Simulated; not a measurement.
The cell whose phonons are given is a generated cell of Si2W: the first start was made by placing the elements on the sites of a structure type, and the end was not matched to a known phase here, so it may be hypothetical. Known forms of Si2W include space group No. 139.

Phonons of a relaxed structure of Si$_{2}$W by density-functional perturbation theory (low response-accuracy setting, no LO–TO term) at the zone centre. All values below come from PBEsol (plane waves to 420 eV, PAW, scalar-relativistic). Γ-centred k-mesh 8×8×4, Fermi–Dirac smearing 0.05 eV. The values are rounded to 5 cm⁻¹; in metals and narrow-gap cells they move by 10 % and more with mesh and smearing.

```cif
data_Si6W3
_chemical_formula_sum 'W3 Si6'
_space_group_name_H-M_alt 'P6422'
_space_group_IT_number 181
_space_group_name_Hall 'P 64 2 (0 0 2)'
_cell_length_a 4.57637
_cell_length_b 4.57637
_cell_length_c 6.60421
_cell_angle_alpha 90.000
_cell_angle_beta 90.000
_cell_angle_gamma 120.000
loop_
_atom_site_label
_atom_site_type_symbol
_atom_site_symmetry_multiplicity
_atom_site_Wyckoff_symbol
_atom_site_fract_x
_atom_site_fract_y
_atom_site_fract_z
_atom_site_occupancy
W1 W 3 d 0.50000 0.00000 0.50000 1
Si1 Si 6 j 0.16381 0.32761 0.50000 1
```

Space group P6₄22 (No. 181).

| q | wavenumbers (cm⁻¹; i marks imaginary) |
|---|---|
| Γ | 0 (×3), 155 (×3), 160, 190 (×2), 225 (×2), 245, 270, 280 (×2), 290, 350 (×4), 370, 380, 400 (×2), 415, 420 (×2) |

No instability shows at these points (nothing beyond 15i cm⁻¹, the threshold used here). Other wavevectors were not sampled, so this does not prove stability.

No spin polarisation in the result.
